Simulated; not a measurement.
Starting cell, SnS (space group Pnma):

```xyz
16
Lattice="21.9636 0.0000 0.0000 0.0000 3.9543 0.0000 0.0000 0.0000 4.1838" Properties=species:S:1:pos:R:3 pbc="T T T"
Sn     1.2946     2.9657     3.7295
Sn    12.2764     2.9657     3.7295
Sn     9.6872     0.9886     0.4543
Sn    20.6690     0.9886     0.4543
Sn     4.1963     0.9886     1.6376
Sn    15.1781     0.9886     1.6376
Sn     6.7855     2.9657     2.5462
Sn    17.7673     2.9657     2.5462
S      9.3769     2.9657     2.1990
S     20.3587     2.9657     2.1990
S      1.6049     0.9886     1.9847
S     12.5867     0.9886     1.9847
S      7.0958     0.9886     0.1071
S     18.0776     0.9886     0.1071
S      3.8860     2.9657     4.0766
S     14.8678     2.9657     4.0766
```

The atoms are displaced by Q × the pattern below (from a DFPT mode at X = (0.5, 0.0, 0.0), largest move 1; Q in Å), at fixed cell. It is one choice among 2 degenerate patterns. (q is in reciprocal vectors of the primitive cell; the cell shown is doubled to hold the pattern.)

```
atom      x       y      z
----  -----  ------  -----
Sn1   0.000  -0.042  0.000
Sn2   0.000   0.042  0.000
Sn3   0.000   0.098  0.000
Sn4   0.000  -0.098  0.000
Sn5   0.000   0.089  0.000
Sn6   0.000  -0.089  0.000
Sn7   0.000  -0.126  0.000
Sn8   0.000   0.126  0.000
S9    0.000  -0.832  0.000
S10   0.000   0.832  0.000
S11   0.000   0.389  0.000
S12   0.000  -0.389  0.000
S13   0.000   1.000  0.000
S14   0.000  -1.000  0.000
S15   0.000  -0.678  0.000
S16   0.000   0.678  0.000
```

Level of theory: LDA (plane waves to 420 eV, PAW, scalar-relativistic). k mesh 2×8×8 (Γ-centred), Fermi-Dirac smearing 0.05 eV. SnS was relaxed with its symmetry unable to fall.

```
Q (Å)   −dE/dQ from forces (eV/Å)
------  -------------------------
-0.180                      4.177
-0.150                      3.488
-0.120                      2.796
-0.090                      2.100
-0.060                      1.402
-0.030                      0.702
0.000                       0.000
0.030                      -0.702
0.060                      -1.402
0.090                      -2.100
0.120                      -2.796
0.150                      -3.488
0.180                      -4.177
```

**Question.** What harmonic wavenumber does the curvature at Q = 0 give?

**Answer.** 202 cm⁻¹. E″ = 23.39 eV/Å², M = Σ mᵢ|uᵢ|² = 155.9 u, ν̃ = 521.5·√(|E″|/M).

(A displaced cell: forces are minus the slopes of the energy, force constants its curvatures, and phonons follow from these.)
